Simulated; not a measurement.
Na6MgCl8 in space group Fm-3m (No. 225; Na on 24d, Mg on 4a, Cl on 8c, Cl on 24e) under volume change, r²SCAN (plane waves, PAW), atoms relaxed at each volume in a fixed cubic cell.

| V (Å³/atom) | E − E(relaxed) (meV/atom) | P (GPa) | gap on the k-mesh (eV) |
|---|---|---|---|
| 21.035 | 16.8 | 2.82 | 6.42 |
| 21.729 | 7.0 | 1.72 | 6.30 |
| 22.422 | ___ | ___ | ___ |
| 23.116 | 0.0 | 0.00 | 6.08 |
| 23.809 | 1.5 | -0.65 | 5.97 |
| 24.502 | 5.5 | -1.21 | 5.87 |
| 25.196 | ___ | ___ | ___ |

Question: What belongs in the gaps?

Answer: 
- 25.196, E − E(relaxed) (meV/atom): 11.8
- 25.196, P (GPa): -1.68
- 25.196, gap on the k-mesh (eV): 5.78
- 22.422, E − E(relaxed) (meV/atom): 1.7
- 22.422, P (GPa): 0.80
- 22.422, gap on the k-mesh (eV): 6.19

Question: What does a third-order Birch–Murnaghan fit give for V₀, B₀ and B′?

Answer: V₀ = 23.13 Å³/atom, B₀ = 23.9 GPa, B′ = 4.6.

Question: How does the gap respond to pressure near equilibrium?

Answer: dE_g/d ln V ≈ -3.6 eV, so dE_g/dP = −(dE_g/d ln V)/B₀ ≈ 150 meV/GPa (for the gap sampled on this mesh).

The first step of the workflow began from a Materials Project structure, measured or hypothetical; the Crystallography Open Database copy checked does not list it. Whether it is the stable phase at ambient conditions was not checked. The r²SCAN relaxation kept the symmetry of its start; whether a distortion lowers the energy is not shown.

Potentials: the later of the program's two PAW sets.
